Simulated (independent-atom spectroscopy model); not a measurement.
Simulated ion backscattering from a thin film (Rutherford cross sections with L'Ecuyer screening, mean atomic weights, no energy loss or resonances); ideal resolution, and atoms about as light as the ion give no peak. Conditions: 2 MeV ⁴He ions, scattering angle 120°.

Task: Which composition gives this spectrum?

| energy (keV) | relative intensity |
| --- | --- |
| 1631 | 15.2 |
| 1683 | 100.0 |
| 1860 | 92.9 |

In this model the signal per atom, relative to the largest, is 0.163 for the peak at 1631, 0.215 for the peak at 1683, 1.00 for the peak at 1860.

A. HoGaCo
B. Ho₂Ga₈Co
C. HoGa₅Co
D. Ho₆GaCo₂

Result: C. Assignments: 1631 Co, 1683 Ga, 1860 Ho. Intensity over signal per atom gives Co 15.2/0.163 ≈ 93, Ga 100.0/0.215 ≈ 460, Ho 92.9/1.00 ≈ 93, in the ratio 1 : 5 : 1.
